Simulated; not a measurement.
## fluorite-structured RaCl2

Level of theory: DFT, PBEsol, scalar-relativistic, no spin polarisation; plane waves to 600 eV with PAW datasets, 6×6×6 k-mesh; PAW files: the program's generated set soft_2.

```
Ra Cl
1.0
     0.00000    3.70635    3.70635
     3.70635    0.00000    3.70635
     3.70635    3.70635    0.00000
Ra Cl
1 2
Direct
  0.00000 0.00000 0.00000
  0.25000 0.25000 0.25000
  0.75000 0.75000 0.75000
```

The structure was built from a prototype; whether the compound forms in it isn't claimed.

Masses typed (u): Ra 226.0.

Task: What is the high-frequency dielectric tensor ε∞ (density-functional perturbation theory, local fields included)?

Result: 2.98 (isotropic)

Task: What is the static dielectric tensor, the lattice's part included?

Result: 7.21 (isotropic)

Task: Give the Born effective charges (a third of the trace, site by site).

Result: Ra 2.64; Cl -1.32 e.

Task: List the optical modes at the zone centre without the LO–TO term, with degeneracy and infrared intensity.

Result: 
```csv
ω (cm⁻¹),degeneracy,IR intensity ((D/Å)²/u)
121,3,8.92
156,3,0.00
```

Task: Where do the optical modes lie for q → 0 along (0.00, 1.00, 0.00), with the long-range field?

Result: 121 (×2), 156 (×3), 189 cm⁻¹.

An ε∞ of 2.98 means a refractive index of √ε∞ = 1.73 below the gap, far above the lattice modes.

With one infrared-active mode the Lyddane–Sachs–Teller relation ties the modes to the static constant, ε0 = 7.21, which is built from the same mode and Born charges: ω_LO = ω_TO √(ε0/ε∞) = 121.2 × √(7.21/2.98) = 189 cm⁻¹, and the run has a mode at 189 cm⁻¹.

The mean Born charge of Ra is 2.64 against a formal +2. It exceeds the formal charge because moving the ion changes its mixing with the anions' p states, and electrons flow along the bond.

Semilocal functionals make the gap too small and so ε∞ somewhat too large. Spin–orbit coupling, which matters for such heavy elements, is left out.

The PBEsol phonon run behind this needed 42 s of wall time on 4 threads of Intel Xeon Platinum 8259CL (Skylake/Cascade Lake), with a peak memory of 1.4 GiB. Launch command: `dft run input.yaml --threads 4 --pin off --max-ram 8192MiB --backend cpu --events-out ev --progress --plain --runs-dir out`. The host was shared with other jobs. The program was a development build.
